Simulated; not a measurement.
A starting guess for CsCl:

```xyz
2
Lattice="4.0793 0.0000 0.0000 0.0000 4.0793 0.0000 0.0000 0.0000 4.0793" Properties=species:S:1:pos:R:3 pbc="T T T"
Cs     0.0000     0.0000     0.0000
Cl     2.0396     2.0396     2.0396
```

Problem. What pressure does PBEsol (plane waves, PAW) find here?

Solution. -0.1 GPa.

Problem. Cell and atoms are relaxed under the start's symmetry. What changes?

Solution. The volume shrinks by 0.8 % and the energy changes by 0 meV/atom; space group Pm-3m. Structure at the end of this first relaxation, on a coarse k-mesh:
```xyz
2
Lattice="4.0682 0.0000 0.0000 0.0000 4.0682 0.0000 0.0000 0.0000 4.0682" Properties=species:S:1:pos:R:3 pbc="T T T"
Cs     0.0000     0.0000     0.0000
Cl     2.0341     2.0341     2.0341
```

Symmetry was held in the PBEsol relaxation. Spin–orbit coupling is left out wherever it is not named.

Potentials: the later of the program's two PAW sets.
